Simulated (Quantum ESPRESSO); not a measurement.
```
AlK2LiH6
1.0
    0.00000     3.88035     3.88035
    3.88035     0.00000     3.88035
    3.88035     3.88035     0.00000
K Li Al H
2 1 1 6
Direct
  0.75000   0.75000   0.75000
  0.25000   0.25000   0.25000
  0.50000   0.50000   0.50000
  0.00000   0.00000   0.00000
  0.77211   0.22789   0.22789
  0.22789   0.77211   0.77211
  0.22789   0.77211   0.22789
  0.77211   0.22789   0.77211
  0.22789   0.22789   0.77211
  0.77211   0.77211   0.22789
```
The cell comes from the Materials Project (a computed structure). It is K2LiAlH6 in Fm-3m; whether this form has been observed was not checked. Stability against distortions was not tested. Forces on the atoms reach 0.12 eV/Å at this level.

A lattice sum over point charges, one formal value an element (K +1, Li +1, Al +3, H -1), with no Sternheimer factor, costs far less than a self-consistent run. Taken along the main axis of each site's self-consistent tensor, it gives:

```csv
site,"V along that axis, point charges (a.u.)"
"H (atoms 5, 6, 7, 8, 9, 10)",0.138
```

Task: How do the values of a PBE PAW density (pw.x of a modified build of Quantum ESPRESSO, JTH datasets) with the all-electron reconstruction of Petrilli and co-workers compare?

Result: 
```
site  Vzz, PAW (a.u.)  PAW over point charges
----  ---------------  ----------------------
H               0.061                     0.4
```
  Cores are frozen. Against all-electron runs on small test molecules, this scheme's |Vzz| missed by −3 to +1 % on H.
